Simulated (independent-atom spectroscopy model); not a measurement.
**Sr₅Ru₂N₆: ion backscattering**

Material: Sr₅Ru₂N₆, density 5.113 g/cm³ (from a DFT-relaxed cell). Calculated for a thin film: kinematic factor at the mean atomic weight, Rutherford cross section in the laboratory frame with L'Ecuyer screening, area = atoms × cross section. Energy loss, isotope splitting and nuclear resonances are left out, resolution is ideal, and atoms about as light as the ion give no peak.

Conditions: 1 MeV ⁴He ions, scattering angle 170°.

| energy (keV) | assignment | relative intensity | kinematic factor | cross section (b/sr) |
| --- | --- | --- | --- | --- |
| 311 | N | 3.5 | 0.3113 | 0.218 |
| 834 | Sr | 100.0 | 0.8340 | 7.47 |
| 854 | Ru | 53.5 | 0.8545 | 10.0 |
